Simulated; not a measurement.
SiO2:
```yaml
crystal:
  lattice:
    - [5.05941, 0.00000, 0.00000]
    - [-2.52970, 4.38158, 0.00000]
    - [0.00000, 0.00000, 5.54076]
  atoms:
    - { symbol: Si, position: [0.00000, 0.50000, 0.66667] }
    - { symbol: Si, position: [0.50000, 0.00000, 0.00000] }
    - { symbol: Si, position: [0.50000, 0.50000, 0.33333] }
    - { symbol: O, position: [0.79175, 0.58350, 0.50000] }
    - { symbol: O, position: [0.20825, 0.79175, 0.83333] }
    - { symbol: O, position: [0.41650, 0.20825, 0.16667] }
    - { symbol: O, position: [0.20825, 0.41650, 0.50000] }
    - { symbol: O, position: [0.79175, 0.20825, 0.83333] }
    - { symbol: O, position: [0.58350, 0.79175, 0.16667] }
```

Relaxed with r²SCAN. Special points in fractions of this cell's reciprocal vectors: Γ (0.000, 0.000, 0.000); M (0.500, 0.000, 0.000); K (0.333, 0.333, 0.000); A (0.000, 0.000, 0.500); L (0.500, 0.000, 0.500); H (0.333, 0.333, 0.500).

Question: List the band energies nearest the valence-band maximum at these points for r²SCAN in a plane-wave PAW code.

Answer: In eV from the valence-band maximum; about four levels below and three above (degenerate sets whole), none deeper than 8.9 eV; points with the same levels are listed once.

| k | below | above |
|---|---|---|
| Γ | -1.01 -1.01 -0.47 -0.47 -0.20 | 6.29 9.74 9.74 |
| M | -1.17 -1.02 -0.36 -0.01 | 8.42 9.26 10.39 |
| K | -1.46 -1.46 -0.50 -0.50 -0.07 | 9.15 9.15 9.82 |
| A | -1.17 -0.30 -0.01 -0.01 | 8.16 8.16 9.26 |
| L | -0.94 -0.74 -0.70 -0.35 | 9.51 9.91 9.99 |
| H | -0.92 -0.89 -0.68 -0.68 | 9.63 10.08 10.08 |

Space group P6_222. This is a known high-temperature phase of the composition, computed here at zero pressure and temperature. Symmetry was held in the r²SCAN relaxation; its stability against distortions is not shown here.

Potentials: the later of the program's two PAW sets.
